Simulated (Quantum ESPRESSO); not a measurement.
Field gradients of Rb(BH)$_{6}$ from the PAW reconstruction of the field gradient on a scalar-relativistic PBE ground state (a modified build of Quantum ESPRESSO, JTH datasets). The input of pw.x:

```
&CONTROL
  calculation = 'scf'
  prefix = 'x'
  pseudo_dir = './pseudo'
  outdir = './out'
  tprnfor = .true.
/
&SYSTEM
  ibrav = 0
  nat = 26
  ntyp = 3
  ecutwfc = 60
  ecutrho = 240
  occupations = 'fixed'
  nbnd = 37
/
&ELECTRONS
  conv_thr = 1e-11
/
ATOMIC_SPECIES
Rb 85.468 Rb.GGA_PBE-JTH.UPF
B 10.810 B.GGA_PBE-JTH.UPF
H 1.008 H.GGA_PBE-JTH.UPF
CELL_PARAMETERS angstrom
    0.000000000000     5.548652100000     5.385456450000
    5.385456450000     0.000000000000     5.385456450000
    5.385456450000     5.548652100000     0.000000000000
ATOMIC_POSITIONS crystal
Rb     0.750000000000     0.750000000000     0.750000000000
Rb     0.250000000000     0.250000000000     0.250000000000
B      0.216049494100     0.051418323100     0.783950505900
B      0.783950505900     0.948581676900     0.216049494100
B      0.051418323100     0.216049494100     0.948581676900
B      0.948581676900     0.783950505900     0.051418323100
B      0.786466679500     0.213533320500     0.053880461300
B      0.213533320500     0.786466679500     0.946119538700
B      0.946119538700     0.053880461300     0.213533320500
B      0.053880461300     0.946119538700     0.786466679500
B      0.047320960600     0.788170596300     0.211829403700
B      0.952679039400     0.211829403700     0.788170596300
B      0.211829403700     0.952679039400     0.047320960600
B      0.788170596300     0.047320960600     0.952679039400
H      0.089627230200     0.369172411600     0.910372769800
H      0.910372769800     0.630827588400     0.089627230200
H      0.369172411600     0.089627230200     0.630827588400
H      0.630827588400     0.910372769800     0.369172411600
H      0.906489997900     0.093510002100     0.365202131400
H      0.093510002100     0.906489997900     0.634797868600
H      0.634797868600     0.365202131400     0.093510002100
H      0.365202131400     0.634797868600     0.906489997900
H      0.362182606400     0.917065537200     0.082934462800
H      0.637817393600     0.082934462800     0.917065537200
H      0.082934462800     0.637817393600     0.362182606400
H      0.917065537200     0.362182606400     0.637817393600
K_POINTS automatic
4 4 4 0 0 0
```
The cell was made here from a computed Materials Project entry: strained by +2 % along the cube axis and by -1 % across it, atoms relaxed (PBE without dispersion, pw.x of Quantum ESPRESSO, symmetry kept). The parent is Rb(BH)6 in Fm-3; whether this form has been observed was not checked. Stability against distortions was not tested.

Vzz is the sum of three terms, each taken along its main axis: the smooth valence density, the ions (nucleus and frozen core) with the augmentation charges of all other spheres, and the all-electron minus smooth density in the atom's own sphere. The split hangs on the datasets.  Cores are frozen. Against all-electron runs on small test molecules, this scheme's |Vzz| missed by +19 % on B, −3 to +1 % on H.

```tsv
site	smooth valence density	ions and other spheres	own sphere	Vzz (a.u.)
B1 (atoms 3, 4, 5, 6)	-0.242	0.193	___	___
B2 (atoms 7, 8, 9, 10)	-0.238	0.193	___	___
B3 (atoms 11, 12, 13, 14)	-0.240	0.194	___	___
H1 (atoms 15, 16, 17, 18)	-0.439	0.635	___	___
H2 (atoms 19, 20, 21, 22)	-0.427	0.623	___	___
H3 (atoms 23, 24, 25, 26)	-0.432	0.628	___	___
```

**Question.** Fill in the missing entries.

**Answer.** 
- B1 (atoms 3, 4, 5, 6), own sphere: -0.049
- B1 (atoms 3, 4, 5, 6), Vzz (a.u.): -0.098
- B2 (atoms 7, 8, 9, 10), own sphere: -0.047
- B2 (atoms 7, 8, 9, 10), Vzz (a.u.): -0.093
- B3 (atoms 11, 12, 13, 14), own sphere: -0.047
- B3 (atoms 11, 12, 13, 14), Vzz (a.u.): -0.092
- H1 (atoms 15, 16, 17, 18), own sphere: -0.001
- H1 (atoms 15, 16, 17, 18), Vzz (a.u.): 0.195
- H2 (atoms 19, 20, 21, 22), own sphere: -0.001
- H2 (atoms 19, 20, 21, 22), Vzz (a.u.): 0.195
- H3 (atoms 23, 24, 25, 26), own sphere: -0.001
- H3 (atoms 23, 24, 25, 26), Vzz (a.u.): 0.195
